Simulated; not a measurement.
**Question.** ZnCl2 in space group I-42d (No. 122; Zn on 4a, Cl on 8d) is relaxed with PBEsol in a plane-wave PAW code. What lattice parameters of the conventional cell result?

**Answer.** a = 5.593 Å, c = 9.949 Å.

**Question.** Give the free coordinates with the occupied sites.

**Answer.** In one choice of origin and axes:

| atom | site | symmetry | x | y | z |
|---|---|---|---|---|---|
| Zn | 4a | -4.. | 0.0000 | 0.0000 | 0.0000 |
| Cl | 8d | .2. | 0.2500 | 0.2716 | 0.3750 |

**Question.** Is it a metal or does it have a gap at this level?

**Answer.** A gap of 4.06 eV, direct.

Its axis ratio c/a = 1.78 departs by over 6 % from that of the usual cell of this phase: another minimum, or an error of the functional. Symmetry was held in the PBEsol relaxation; its stability against distortions is not shown here.

Potentials: the later of the program's two PAW sets.
